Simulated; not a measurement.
The elements of this relaxed trial crystal are hidden behind letters.

```
lattice vectors (Å)
   0.0000    3.2392    3.2392
   3.2392    0.0000    3.2392
   3.2392    3.2392    0.0000
fractional positions
X 0.2500 0.2500 0.2500
Z 0.0000 0.0000 0.0000
```

The calculation used DFT PBE, scalar-relativistic, plane waves, PAW. The final run on the 2-atom cell used 420 eV, a Γ-centred 16×16×16 mesh, 0.10 eV smearing and no spin polarisation.

- Space group: F-43m (No. 216)
- Conventional cell: a = 6.478 Å
- Volume per atom: 33.99 Å³
- Density: 5.78 g/cm³
- Formation energy: −0.10 eV/atom
- Gap on the 16×16×16 mesh of the 2-atom cell: 0 eV (a metal)

Energies are uncorrected and count from the elements' standard states at the same level.

Problem. X is a p-block element of period 6 and Z is a p-block element of period 3. Which elements are they?

Solution. X = Tl, Z = S, so the formula is TlS, here in the zinc blende type. Density times volume gives a mean mass of 5.78 × 33.99/1.6605 = 118.3 u per atom, and this set has 118.2 u. Tl has 4 S at 2.81 Å; S has 4 Tl at 2.81 Å. 

Spin–orbit coupling, which can matter for Tl, is left out. An odd number of electrons in the primitive cell allows no gap without spin; a larger cell or a magnetic state could open one. The cell is a metal run without spin; a magnetic state may lie lower. A structure relaxed within its symmetry needn't be a true minimum. Another cell of TlS relaxed alike, in Fm-3m, lies 81 meV/atom lower, so this cell isn't the stable form at this level.

Wall time of the runs with 2 atoms in the input, where recorded: PBE single point, 1.3 s; PBE cell relaxation (3 runs), 6.1 to 45 s each. They ran on one thread of Arm Neoverse V1. Launch command: `dft run input.yaml --threads 1 --pin off --max-ram 2560MiB --backend cpu --events-out ev --progress --plain --runs-dir out`. This isn't a like-for-like benchmark. The hosts were shared with other jobs. The program was a development build.
